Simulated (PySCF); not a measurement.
Data sheet of C2H9AlO (SMILES COC.[AlH3])

**Molecular properties.** Dipole moment: 5.07 D (B3LYP/def2-TZVP, PySCF) [1]. Dipole moment: 4.95 D (PBE/def2-TZVP, PySCF) [1]. Highest occupied level: -7.19 eV (B3LYP/def2-TZVP, PySCF) [1]. Highest occupied level: -6.12 eV (PBE/def2-TZVP, PySCF) [1]. Mean static polarisability: 60.9 bohr³ (B3LYP/def2-TZVP, PySCF) [1]. Mean static polarisability: 63.4 bohr³ (PBE/def2-TZVP, PySCF) [1]. Orbital gap: 7.12 eV (B3LYP/def2-TZVP, PySCF) [1]. Orbital gap: 5.42 eV (PBE/def2-TZVP, PySCF) [1].

[1] gas phase, geometry PBE0-D3(BJ)/def2-SVP.

Each value carries the errors of the level beside it; levels differ from row to row.
